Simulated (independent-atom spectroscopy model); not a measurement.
**X-ray reflectivity of LiF / CdTe / Ru / TiO₂ / SiC**

Model calculation of the specular X-ray reflectivity by Parratt recursion with Névot-Croce roughness and Henke factors; no beam divergence or background; θ is the grazing angle of incidence, not 2θ. Photon energy 8047.8 eV; layers from the top.

| layer | density (g/cm³) | thickness (nm) | roughness of its top (nm) |
| --- | --- | --- | --- |
| LiF | 2.37 | 3.45 | 0.15 |
| CdTe | 5.84 | 11 | 0.7 |
| Ru | 11.54 | 9.67 | 0.83 |
| TiO₂ | 3.68 | 4.84 | 0.38 |
| SiC | 3.21 | substrate | 0.54 |

```csv
θ (°),log₁₀ R
0.08,-0.01
0.11,-0.02
0.14,-0.03
0.17,-0.03
0.2,-0.05
0.23,-0.06
0.26,-0.09
0.29,-0.13
0.32,-0.21
0.35,-0.38
0.38,-0.75
0.41,-0.92
0.44,-0.63
0.47,-0.58
0.5,-0.72
0.53,-1.04
0.56,-1.53
0.59,-2.07
0.62,-2.62
0.65,-3.53
0.68,-2.99
0.71,-2.46
0.74,-2.26
0.77,-2.23
0.8,-2.24
0.83,-2.24
0.86,-2.25
0.89,-2.33
0.92,-2.56
0.95,-3.04
0.98,-4.26
1.01,-3.60
1.04,-3.13
1.07,-3.08
1.1,-3.34
1.13,-3.83
1.16,-3.52
1.19,-3.09
1.22,-2.91
1.25,-2.92
1.28,-3.12
1.31,-3.57
1.34,-4.57
1.37,-4.15
1.4,-3.67
1.43,-3.59
1.46,-3.79
1.49,-4.40
1.52,-5.06
1.55,-4.06
1.58,-3.72
1.61,-3.66
1.64,-3.79
1.67,-4.14
1.7,-4.58
1.73,-4.38
1.76,-4.10
1.79,-4.06
1.82,-4.24
1.85,-4.71
```

The reflectivity stays below one half from 0.35° on. Away from its ends the grid shows 7 minima deeper than 0.02 in log₁₀ R, and log₁₀ R is -4.7 at 1.85°.
